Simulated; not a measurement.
TaS₂:
```
CELL_PARAMETERS angstrom
      1.64631     0.95050     5.92874
     -1.64631     0.95050     5.92874
      0.00000    -1.90099     5.92874
ATOMIC_POSITIONS crystal
  Ta 0.00000 0.00000 0.00000
  S  0.75297 0.75297 0.75297
  S  0.24703 0.24703 0.24703
```

Relaxed with LDA. Special points in fractions of this cell's reciprocal vectors: Γ (0.000, 0.000, 0.000); T (0.500, 0.500, 0.500); H2 (0.816, 0.184, 0.500); H0 (0.500, -0.184, 0.184); L (0.500, 0.000, 0.000); S0 (0.342, -0.342, 0.000); S2 (0.658, 0.000, 0.342); F (0.500, 0.000, 0.500).

Q: List the band energies nearest the Fermi level at these points for plane-wave PAW LDA.

A: In eV from the Fermi level; about four levels below and three above (degenerate sets whole), none deeper than 8.9 eV; points with the same levels are listed once.

```tsv
k	below	above
Γ	-1.25 -0.42 -0.42 -0.05	0.17 0.17 4.11 4.11
T	-3.73 -3.73 -0.59 -0.59	0.21 0.21 0.99
H2	-5.09 -4.26 -3.45 -2.89	1.24 1.39 2.19
L	-3.92 -2.77 -1.61 -0.96	2.79 3.44 4.39
S0	-5.22 -4.16 -3.56 -2.93	1.20 1.73 1.92
F	-3.76 -2.64 -1.95 -1.51	2.79 3.28 4.20
```

Space group R-3m. The workflow started from a Materials Project entry (that database holds measured and hypothetical structures alike); the Crystallography Open Database files this formula in space group No. 166, but the cells were not matched. It is not the phase usual at ambient conditions, which is the hexagonal 2H form. Symmetry was held in the LDA relaxation; its stability against distortions is not shown here. The run is not spin-polarised. A crystal of weakly bound layers computed without a dispersion correction: the cell and the soft elastic constants depend strongly on that. With an odd number of electrons in the cell and no spin polarisation, the count alone makes it a metal. Scalar-relativistic: spin–orbit coupling is off unless named, which matters more the heavier the elements.

Potentials: the later of the program's two PAW sets.
